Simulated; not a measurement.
## BAs with yttrium replacing B: gradients before and after relaxing the atoms

Start: a supercell of BAs (zinc blende type, F-43m) built from a structure deposited in the COD, with all atoms left at the host's positions.

```
CELL_PARAMETERS angstrom
0.00000 7.16550 7.16550
7.16550 0.00000 7.16550
7.16550 7.16550 0.00000
ATOMIC_POSITIONS crystal
Y 0.00000 0.00000 0.00000
B 0.00000 0.00000 0.33333
B 0.00000 0.00000 0.66667
B 0.00000 0.33333 0.00000
B 0.00000 0.33333 0.33333
B 0.00000 0.33333 0.66667
B 0.00000 0.66667 0.00000
B 0.00000 0.66667 0.33333
B 0.00000 0.66667 0.66667
B 0.33333 0.00000 0.00000
B 0.33333 0.00000 0.33333
B 0.33333 0.00000 0.66667
B 0.33333 0.33333 0.00000
B 0.33333 0.33333 0.33333
B 0.33333 0.33333 0.66667
B 0.33333 0.66667 0.00000
B 0.33333 0.66667 0.33333
B 0.33333 0.66667 0.66667
B 0.66667 0.00000 0.00000
B 0.66667 0.00000 0.33333
B 0.66667 0.00000 0.66667
B 0.66667 0.33333 0.00000
B 0.66667 0.33333 0.33333
B 0.66667 0.33333 0.66667
B 0.66667 0.66667 0.00000
B 0.66667 0.66667 0.33333
B 0.66667 0.66667 0.66667
As 0.08333 0.08333 0.08333
As 0.08333 0.08333 0.41667
As 0.08333 0.08333 0.75000
As 0.08333 0.41667 0.08333
As 0.08333 0.41667 0.41667
As 0.08333 0.41667 0.75000
As 0.08333 0.75000 0.08333
As 0.08333 0.75000 0.41667
As 0.08333 0.75000 0.75000
As 0.41667 0.08333 0.08333
As 0.41667 0.08333 0.41667
As 0.41667 0.08333 0.75000
As 0.41667 0.41667 0.08333
As 0.41667 0.41667 0.41667
As 0.41667 0.41667 0.75000
As 0.41667 0.75000 0.08333
As 0.41667 0.75000 0.41667
As 0.41667 0.75000 0.75000
As 0.75000 0.08333 0.08333
As 0.75000 0.08333 0.41667
As 0.75000 0.08333 0.75000
As 0.75000 0.41667 0.08333
As 0.75000 0.41667 0.41667
As 0.75000 0.41667 0.75000
As 0.75000 0.75000 0.08333
As 0.75000 0.75000 0.41667
As 0.75000 0.75000 0.75000
```

Sites (sets of like atoms) are named by element and the number of their first atom in this list.

Level of theory: DFT, PBE, plane waves and PAW, scalar-relativistic, 420 eV cutoff, Γ-centred 2×2×2 k-points, Fermi–Dirac smearing 0.01 eV.

The largest force at the start is 14 eV/Å. Relaxing the ions at fixed cell moves them by 0.450 Å at most (atom 28, As) and 0.125 Å rms.

```json
{"site": "Y", "atom": "1", "moved (Å)": "0.000", "first shell before": "4 As at 2.07 Å", "first shell after": "4 As at 2.52 Å", "V_zz before (10²¹ V/m²)": "0.00", "η before": "–"}
{"site": "B2", "atom": "2", "moved (Å)": "0.053", "first shell before": "4 As at 2.07 Å", "first shell after": "4 As at 2.01–2.06 Å", "V_zz before (10²¹ V/m²)": "0.29", "η before": "0.11"}
{"site": "B5", "atom": "5", "moved (Å)": "0.005", "first shell before": "4 As at 2.07 Å", "first shell after": "4 As at 2.06–2.08 Å", "V_zz before (10²¹ V/m²)": "0.004", "η before": "0.00"}
{"site": "B15", "atom": "15", "moved (Å)": "0.003", "first shell before": "4 As at 2.07 Å", "first shell after": "4 As at 2.07 Å", "V_zz before (10²¹ V/m²)": "-0.013", "η before": "0.01"}
{"site": "As28", "atom": "28", "moved (Å)": "0.450", "first shell before": "1 Y at 2.07 Å, 3 B at 2.07 Å", "first shell after": "3 B at 2.01 Å", "V_zz before (10²¹ V/m²)": "-20.4", "η before": "0.00"}
{"site": "As29", "atom": "29", "moved (Å)": "0.025", "first shell before": "4 B at 2.07 Å", "first shell after": "4 B at 2.02–2.08 Å", "V_zz before (10²¹ V/m²)": "1.60", "η before": "0.45"}
{"site": "As33", "atom": "33", "moved (Å)": "0.004", "first shell before": "4 B at 2.07 Å", "first shell after": "4 B at 2.06–2.07 Å", "V_zz before (10²¹ V/m²)": "0.39", "η before": "0.70"}
{"site": "As41", "atom": "41", "moved (Å)": "0.000", "first shell before": "4 B at 2.07 Å", "first shell after": "4 B at 2.06–2.07 Å", "V_zz before (10²¹ V/m²)": "-0.33", "η before": "0.00"}
```

Q: How do the gradients change?

A: 

```
site  atom  V_zz after  η after  change of V_zz
   Y     1        0.00        –            0.00
  B2     2       -0.31     0.81               –
  B5     5      -0.050     0.00           -0.05
 B15    15      -0.027     0.04           -0.01
As28    28       -24.4     0.00           -4.04
As29    29        2.13     0.24               –
As33    33       -0.78     0.69               –
As41    41       -0.70     0.00           -0.37
```

The largest change of V_zz along a kept axis is on As28, from -20.4 to -24.4. In per cent, |V_zz| changes by +20 on As (all sites that start above 0.5, bar those whose gradient vanishes or changes sign or whose main axis turns by over 40°). On As29, As33, B2 the largest principal value lies along another axis in the second run, so the two V_zz can't be compared directly. Other sites with |V_zz| of 0.02 or less aren't listed.

The defect repeats with the cell of 54 atoms, so it feels its images: sites between two images don't show the values beside a lone defect, and zeros or small values of η there can come from the images' arrangement.
Before: Without spin–orbit coupling (the program notes it for Y) the gradients can shift by some per cent, and by up to a factor of two, as the program warns. With a gap of 0.7 eV on this mesh, small gradients can still move by 0.1 × 10²¹ V/m² or more as the k-mesh gets denser. The cell keeps the host's lattice, where the PBE pressure is 12 GPa. The neighbours have not yet relaxed around the defect (largest force 14 eV/Å), so the values at and beside it are those of a strained start, not of the defect in a real crystal.
After: The relaxation keeps the site symmetry -43m of the start, so the impurity can't leave its site; a start off the site could end lower. With a gap of 0.9 eV on this mesh, small gradients can still move by 0.1 × 10²¹ V/m² or more as the k-mesh gets denser. The cell keeps the host's lattice, where the PBE pressure is 9 GPa.

Of two timed runs behind this (inputs of 54 atoms), the shorter took 33 s of wall time and the longer 1.8 min, on 4 threads of Arm Neoverse V1. Launch command: `dft run input.yaml --threads 4 --pin off --max-ram 8192MiB --backend cpu --events-out ev --progress --plain --runs-dir out`. The machines were shared, and the program was a development build.
